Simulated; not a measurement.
VS (NiAs type, P6_3/mmc) is relaxed with PBEsol (plane waves, PAW). What lattice parameters of the conventional cell result?

a = 3.118 Å, c = 6.062 Å.

Is it a metal or does it have a gap at this level?

No gap at this level.

The workflow started from a Materials Project entry (that database holds measured and hypothetical structures alike); the Crystallography Open Database files this formula in space group No. 194, but the cells were not matched. Its standing as an ambient phase is unchecked. Symmetry was held in the PBEsol relaxation; whether a distortion lowers the energy is not shown. No spin polarisation was allowed.

Potentials: the later of the program's two PAW sets.
